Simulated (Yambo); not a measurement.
Yambo run on GaAlN2 (space group P-4m2, No. 115). The wavefunctions are norm-conserving PBE (stringent potentials; Quantum ESPRESSO, 114 Ry, no spin-orbit coupling) ones on a 4×4×4 mesh (17 occupied bands); a = 3.1430 Å, b = 3.1430 Å, c = 4.4239 Å, α = 90.00°, β = 90.00°, γ = 90.00°.

Yambo input:

```
rim_cut
gw0
dyson
el_el_corr
HF_and_locXC
ppa
em1d
RandQpts= 1000000
RandGvec= 1 Ry
EXXRLvcs= 114 Ry
VXCRLvcs= 456 Ry
Chimod= "HARTREE"
% BndsRnXp
 5 | 107 |
%
NGsBlkXp= 15 Ry
% LongDrXp
 1.0 | 1.0 | 1.0 |
%
PPAPntXp= 27.2114 eV
% GbndRnge
 1 | 107 |
%
GTermKind= "BG"
DysSolver= "n"
ExtendOut
% QPkrange
 1 | 1 | 17 | 18 |
%
```

k points by index: 1 = Γ.

Resulting energies as the program prints them:

```
#    K-point    Band    Eo [eV]    E [eV]    E-Eo [eV]    Vxc [eV]    Vnlxc [eV]    Sc|Eo [eV]    Sc|E [eV]    dSc/dw|Eo [eV]    Re(Z)    Im(Z)
#
    1    17    0.000000    -0.674151    -0.674151    -18.10249    -21.81053    2.856039    3.033890    -7.177749    0.791277    -0.001176
    1    18    2.854680    3.398433    0.543753    -13.59298    -9.290387    -3.637182    -3.758836    -6.087209    0.817192    -0.001022
```
(The two width columns are left out.) Convergence of these settings isn't established.

Geometry relaxed with PBEsol.

The structure is a Materials Project entry; no match was found in the copy of COD used, and its stability was not checked.
